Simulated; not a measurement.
Input:

BeCo:
```cif
data_BeCo
_chemical_formula_sum 'Be1 Co1'
_space_group_name_H-M_alt 'P 1'
_space_group_IT_number 1
_cell_length_a 2.56587
_cell_length_b 2.56587
_cell_length_c 2.56587
_cell_angle_alpha 90.000
_cell_angle_beta 90.000
_cell_angle_gamma 90.000
loop_
_space_group_symop_operation_xyz
  'x, y, z'
loop_
_atom_site_label
_atom_site_type_symbol
_atom_site_fract_x
_atom_site_fract_y
_atom_site_fract_z
_atom_site_occupancy
Be1 Be 0.50000 0.50000 0.50000 1
Co1 Co 0.00000 0.00000 0.00000 1
```
The run is spin-polarised; directions of the spins, atom by atom: 0 ↑.

This is the PBEsol-relaxed structure.

All from plane-wave PAW PBEsol, unless another level is named. Predict the formation energy from the elements (no fitted shifts).

-0.32 eV/atom.

What about the density of states at the Fermi level?

0.88 states/eV per atom (mean over ±0.08 eV).

Space group Pm-3m (CsCl type). The cell is a constructed one: a structure type filled with these elements; the Crystallography Open Database files this formula in space group No. 221, but the cells were not matched. Its standing as an ambient phase is unchecked. Symmetry was held in the PBEsol relaxation; its stability against distortions is not shown here. The final state is ferromagnetic, the only order run, not a proven ground state. The cell computed holds one magnetic atom, so no antiferromagnetic order was within reach. The references are the lowest solids computed at this level, not always the standard phases.

Potentials: the earlier of the program's two PAW sets. The files were generated under PBE; for other functionals the program regenerates the frozen cores, and for LDA and PBEsol the local potential too.
